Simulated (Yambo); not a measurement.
Yambo run on LiCoO₂ (space group R-3m, No. 166) under isotropic strain of -0.7 % on all lattice vectors. The wavefunctions come from this Quantum ESPRESSO step (PBEsol, PseudoDojo standard norm-conserving files, scalar-relativistic):

```
&CONTROL
  calculation = 'nscf'
  pseudo_dir = './pseudo'
  outdir = './out'
/
&SYSTEM
  ibrav = 0
  nat = 4
  ntyp = 3
  ecutwfc = 96.0
  ecutrho = 384.0
  occupations = 'fixed'
  force_symmorphic = .true.
  nbnd = 82
/
&ELECTRONS
  conv_thr = 4e-09
  diago_full_acc = .true.
  diago_thr_init = 1e-08
/
ATOMIC_SPECIES
Li 6.9400 Li.upf
O 15.9990 O.upf
Co 58.9332 Co.upf
CELL_PARAMETERS angstrom
  1.397289826176   0.806725657279   4.557310299998
 -1.397289826176   0.806725657279   4.557310299998
  0.000000000000  -1.613451314557   4.557310299998
ATOMIC_POSITIONS crystal
Li   0.000000000000   0.000000000000   0.000000000000
O   0.239693604600   0.239693604600   0.239693604600
O   0.760306395400   0.760306395400   0.760306395400
Co   0.500000000000   0.500000000000   0.500000000000
K_POINTS automatic
6 6 6 0 0 0
```

Yambo input:

```
rim_cut
gw0
dyson
el_el_corr
HF_and_locXC
ppa
em1d
RandQpts= 1000000
RandGvec= 1 Ry
EXXRLvcs= 96 Ry
VXCRLvcs= 384 Ry
Chimod= "HARTREE"
% BndsRnXp
 6 | 81 |
%
NGsBlkXp= 10 Ry
% LongDrXp
 1.0 | 1.0 | 1.0 |
%
PPAPntXp= 27.2114 eV
% GbndRnge
 1 | 81 |
%
GTermKind= "BG"
DysSolver= "n"
ExtendOut
% QPkrange
 1 | 1 | 16 | 17 |
 16 | 16 | 16 | 17 |
 28 | 28 | 16 | 17 |
%
```

k points by index: 1 = Γ, 16 = (0.167, 0.167, -0.5), 28 = (0.333, 0.333, -0.5).

The o-*.qp file then holds:

```
#    K-point    Band    Eo [eV]    E [eV]    E-Eo [eV]    Vxc [eV]    Vnlxc [eV]    Sc|Eo [eV]    Sc|E [eV]    dSc/dw|Eo [eV]    Re(Z)    Im(Z)
#
    1    16    -0.257750    -0.198227    0.059523    -28.15840    -35.79803    7.723682    7.699157    -11.26283    0.707256    -0.002278
    1    17    1.887529    2.881877    0.994348    -27.32390    -21.61190    -4.350991    -4.717654    -10.02364    0.730719    -0.007706
    16    16    -0.112602    -0.013957    0.098645    -28.91572    -36.41454    7.638135    7.597462    -11.24826    0.707524    -0.002167
    16    17    1.029819    2.039033    1.009214    -27.66712    -21.30597    -4.960686    -5.351932    -10.54733    0.720659    -0.002005
    28    16    0.000000    0.059251    0.059251    -27.95048    -35.06842    7.200727    7.177195    -10.84819    0.714963    -0.002005
    28    17    1.234930    2.203633    0.968702    -27.01913    -21.22331    -4.458370    -4.827113    -10.35642    0.724321    -0.002075
```
(The two width columns are left out.) Convergence of these settings isn't established.

Geometry strained from the cell relaxed with PBEsol, atoms relaxed again.

The runs are not spin-polarised; magnetic order was not tried.
